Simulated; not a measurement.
TePt (CsCl type, Pm-3m) under volume change, plane-wave PAW PBEsol, scaled uniformly.

```tsv
V (Å³/atom)	E − E(relaxed) (meV/atom)	P (GPa)
17.755	89.0	17.79
18.341	37.2	10.81
18.926	8.7	4.92
19.511	0.0	0.00
20.097	7.6	-4.01
20.682	28.4	-7.31
21.267	60.3	-10.07
```

Task: What does a third-order Birch–Murnaghan fit give for V₀, B₀ and B′?

Result: V₀ = 19.52 Å³/atom, B₀ = 147 GPa, B′ = 5.2.

The start of the workflow was typed in or built on a structure type; neither database checked (COD, Materials Project) lists it. COD files the formula under space group No. 166, 194. Whether it is the stable phase at ambient conditions was not checked. The PBEsol relaxation kept the symmetry of its start; its stability against distortions is not shown here. The run is not spin-polarised. Scalar-relativistic: spin–orbit coupling is off unless named, which matters more the heavier the elements.

Potentials: the earlier of the program's two PAW sets. The files were generated under PBE; for other functionals the program regenerates the frozen cores, and for LDA and PBEsol the local potential too.
